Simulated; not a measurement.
Here is the system:

Na₂Te:
```
Na2Te
1.0
    0.00000     3.66532     3.66532
    3.66532     0.00000     3.66532
    3.66532     3.66532     0.00000
Na Te
2 1
Direct
  0.25000   0.25000   0.25000
  0.75000   0.75000   0.75000
  0.00000   0.00000   0.00000
```

This is the PBE-relaxed structure.

All from plane-wave PAW PBE, unless another level is named. Give the band gap.

2.03 eV (direct).

What about the formation energy from the elements (no fitted shifts)?

-0.94 eV/atom.

Predict the valence-band maximum.

at Γ.

Space group Fm-3m (anti-fluorite). The workflow started from a Materials Project entry (that database holds measured and hypothetical structures alike); the Crystallography Open Database files this formula in space group No. 225, but the cells were not matched. Whether it is the stable phase at ambient conditions was not checked. The cell was relaxed with PBE under the symmetry of its start; its stability against distortions is not shown here. The references are the lowest solids computed at this level, not always the standard phases. Spin–orbit coupling is left out wherever it is not named.

Potentials: the later of the program's two PAW sets.
